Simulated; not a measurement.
# CrB-type CmPt

Method: PBEsol, scalar-relativistic; collinear spin; PAW, 420 eV, 8×8×8 k-mesh, Gaussian smearing of 0.05 eV. The datasets are the program's generated set soft_2.

```cif
data_structure
_symmetry_space_group_name_H-M 'Cmcm'
_symmetry_Int_Tables_number 63
_cell_length_a 3.8192
_cell_length_b 10.6098
_cell_length_c 4.3821
_cell_angle_alpha 90.000
_cell_angle_beta 90.000
_cell_angle_gamma 90.000
_cell_volume 177.57
loop_
_atom_site_label
_atom_site_type_symbol
_atom_site_symmetry_multiplicity
_atom_site_Wyckoff_symbol
_atom_site_fract_x
_atom_site_fract_y
_atom_site_fract_z
_atom_site_occupancy
Cm1 Cm 4 c 0.50000 0.63821 0.25000 1
Pt1 Pt 4 c 0.50000 0.91132 0.25000 1
```

The start was a prototype's sites filled with these elements, not a measured cell.

Magnetic state: ferromagnetic, site spin moments Cm 6.64; Pt 0.05 μB.

Which orbitals carry the states at the Fermi level, and how many states are there?

Within 0.1 eV of it: Cm 6d 53 %, Cm 5f 18 %, Pt 5d 12 % (shares among the projected shells; no valence p shell of Cm is among them; no valence p shell of Pt is among them). The density of states at the Fermi level is about 2.6 states/eV per cell, averaged over 0.3 eV.

Density of states (tetrahedra, averaged over 0.3 eV; states/eV per cell of 4 atoms; energy in eV from the Fermi level):

```tsv
E (eV)	DOS
-6.70	0.3
-6.40	0.4
-6.10	0.6
-5.80	0.8
-5.50	1.5
-5.20	2.8
-4.90	4.8
-4.60	8.4
-4.30	8.0
-4.00	7.6
-3.70	7.0
-3.40	9.9
-3.10	10.8
-2.80	16.4
-2.50	23.6
-2.20	10.7
-1.90	7.7
-1.60	4.4
-1.30	0.8
-1.00	0.8
-0.70	1.4
-0.40	2.1
-0.10	2.6
0.20	3.0
0.50	4.0
0.80	7.5
1.10	20.8
1.40	17.5
1.70	5.3
2.00	3.7
2.30	3.9
2.60	3.8
2.90	2.8
3.20	2.4
3.50	2.4
3.80	2.5
4.10	2.0
```

Without a U the 5f levels of Cm lie too near the Fermi level, so their share of the states there, and what hangs on it, is overstated. For elements this heavy, spin–orbit coupling would shift levels and gaps; it isn't included here. The run wasn't fully tested for a lower electronic state. Site moments are of spin, integrated over atomic spheres. Only parallel moments were tried, so the real magnetic order may be another.

Time and hardware: the run behind this (4 atoms in its input, 2 SCF iterations) took 64 s of wall time on 4 threads (processor not recorded). The program was a development build.
